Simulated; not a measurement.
Cu Kα1 powder pattern (kinematic, no thermal factors).
```json
{"2θ (°)": "16.82", "relative intensity": "22", "assignment": "1 1 1"}
{"2θ (°)": "19.45", "relative intensity": "16", "assignment": "2 0 0"}
{"2θ (°)": "27.64", "relative intensity": "100", "assignment": "2 2 0"}
{"2θ (°)": "32.53", "relative intensity": "13", "assignment": "3 1 1"}
{"2θ (°)": "34.02", "relative intensity": "5", "assignment": "2 2 2"}
{"2θ (°)": "39.49", "relative intensity": "19", "assignment": "4 0 0"}
{"2θ (°)": "43.20", "relative intensity": "6", "assignment": "3 3 1"}
{"2θ (°)": "44.38", "relative intensity": "7", "assignment": "4 2 0"}
{"2θ (°)": "48.88", "relative intensity": "41", "assignment": "4 2 2"}
{"2θ (°)": "52.06", "relative intensity": "5", "assignment": "5 1 1"}
{"2θ (°)": "57.08", "relative intensity": "13", "assignment": "4 4 0"}
{"2θ (°)": "59.95", "relative intensity": "4", "assignment": "5 3 1"}
{"2θ (°)": "60.89", "relative intensity": "3", "assignment": "6 0 0"}
{"2θ (°)": "64.57", "relative intensity": "18", "assignment": "6 2 0"}
{"2θ (°)": "67.25", "relative intensity": "2", "assignment": "5 3 3"}
{"2θ (°)": "68.14", "relative intensity": "2", "assignment": "6 2 2"}
{"2θ (°)": "71.62", "relative intensity": "4", "assignment": "4 4 4"}
{"2θ (°)": "74.19", "relative intensity": "2", "assignment": "7 1 1"}
{"2θ (°)": "75.03", "relative intensity": "2", "assignment": "6 4 0"}
{"2θ (°)": "78.39", "relative intensity": "20", "assignment": "6 4 2"}
{"2θ (°)": "80.89", "relative intensity": "3", "assignment": "7 3 1"}
{"2θ (°)": "85.00", "relative intensity": "2", "assignment": "8 0 0"}
{"2θ (°)": "88.28", "relative intensity": "2", "assignment": "8 2 0"}
```

The pattern is computed from a structure relaxed with DFT PBE, scalar-relativistic, plane waves, PAW. No spin polarisation. Its elements are Cs, Sb.

Give the structure.

Cs2Sb.
Space group Fm-3m (No. 225). a = 9.121 Å, b = 9.121 Å, c = 9.121 Å, α = 90.00°, β = 90.00°, γ = 90.00°
```csv
atom,site,symmetry,x,y,z
Cs,8c,-43m,0.2500,0.7500,0.7500
Sb,4a,m-3m,0.0000,0.0000,0.0000
```

A pattern alone doesn't exclude other cells with like lines; this is the one computed.

Another cell of Cs2Sb relaxed alike, in P6/mmm, lies 42 meV/atom lower, so this cell isn't the stable form at this level.

The structure comes from a generated guess; another structure or a mixture of phases may lie lower.

Wall times with 3 atoms in the input, where recorded: PBE single point, 49 s; PBE cell relaxation (2 runs), 36 s to 1.8 min each. They ran on one thread of Intel Xeon Platinum 8488C (Sapphire Rapids). Launch command: `dft run input.yaml --threads 1 --pin off --max-ram 2560MiB --backend cpu --events-out ev --progress --plain --runs-dir out`. Each time covers all that its run computed. The hosts were shared with other jobs. The program was a development build.
